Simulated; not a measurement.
A: SiC (wurtzite), a = b = 3.076 Å, c = 5.048 Å, α = β = 90.00°, γ = 120.00°
B: TiH2 (space group I4/mmm), a = b = 3.174 Å, c = 4.147 Å, α = β = γ = 90.00°
C: Hf (hcp, Mg type), a = 3.159 Å, b = 3.159 Å, c = 5.000 Å, α = 90.00°, β = 90.00°, γ = 120.00°
D: LiHfSe2 (space group P-3m1), a = b = 3.6561 Å, c = 6.5883 Å, α = β = 90.00°, γ = 120.00°

Scan: energy over volume and axial ratio (atoms clamped). One method and one kind of scan serve all of them; meshes and ranges differ. All were relaxed with their symmetry unable to fall. Hf is run without spin polarisation. LiHfSe2 is run without spin polarisation. Spin-orbit coupling is left out. This is one of several known forms of TiH2; the measured ambient cells at hand have space group No. 225. This structure of LiHfSe2 comes from the Materials Project and wasn't matched to a measured cell, so whether it has been observed is unchecked. TiH2 is run without spin polarisation.

Rank these by modulus against c/a change at fixed volume, (3/4V)·∂²E/∂(ln c/a)² (fitted) (highest first), as PBEsol (plane waves to 420 eV, PAW, scalar-relativistic) gives it.

A (278 GPa), C (65 GPa), D (43 GPa), B (27 GPa)

(A scan under strain: stresses follow from slopes of the energy per volume, elastic moduli from its curvatures.)
